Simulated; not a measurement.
Given:

TiN:
```
CELL_PARAMETERS angstrom
      0.00000     2.10183     2.10183
      2.10183     0.00000     2.10183
      2.10183     2.10183     0.00000
ATOMIC_POSITIONS crystal
  Ti 0.00000 0.00000 0.00000
  N  0.50000 0.50000 0.50000
```

This is the PBEsol-relaxed structure.

Q: All from the unnamed program at the PBEsol level (PAW), unless another level is named. Give the electronic character.

A: metallic (no gap).

Q: Predict the density of states at the Fermi level.

A: 0.40 states/eV per atom (mean over ±0.08 eV).

Q: Next, the formation energy from the elements (no fitted shifts)?

A: -1.91 eV/atom.

Space group Fm-3m (rock salt). The cell was relaxed with PBEsol under the symmetry of its start; of distortions, only those at the zone centre were tested. The run is not spin-polarised. With an odd number of electrons in the cell and no spin polarisation, the count alone makes it a metal. The references are the lowest solids computed at this level, not always the standard phases (solids in place of the gases).

Potentials: the earlier of the program's two PAW sets. The files were generated under PBE; for other functionals the program regenerates the frozen cores, and for LDA and PBEsol the local potential too.
